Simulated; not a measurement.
A scan (energy over volume and axial ratio; atoms clamped) gave these values. Computed with PBEsol (plane waves to 420 eV, PAW, scalar-relativistic).

| Item | Value |
|---|---|
| Shear modulus C′ = (C11 − C12)/2 (fit, atoms clamped) | 9.7 GPa |

Question: Of these crystals, all scanned alike, which one is it?
(A) hypothetical WGe (rock salt)
(B) CuI (zinc blende)
(C) CsSnI₃ (cubic perovskite)

Answer: B, CuI (zinc blende). The others have, for the shear modulus C′ = (C11 − C12)/2: WGe 184 GPa, CsSnI3 20 GPa

All were relaxed with their symmetry unable to fall. CuI is run without spin polarisation. Spin-orbit coupling is left out. This is a high-temperature form of CsSnI3. WGe is run without spin polarisation. WGe was placed on the rocksalt prototype; in this space group it isn't among the measured cells at hand, so it is a hypothetical phase, unless it forms under other conditions.

(Under strain, the slope of the energy per volume gives the stress and its curvature an elastic modulus.)
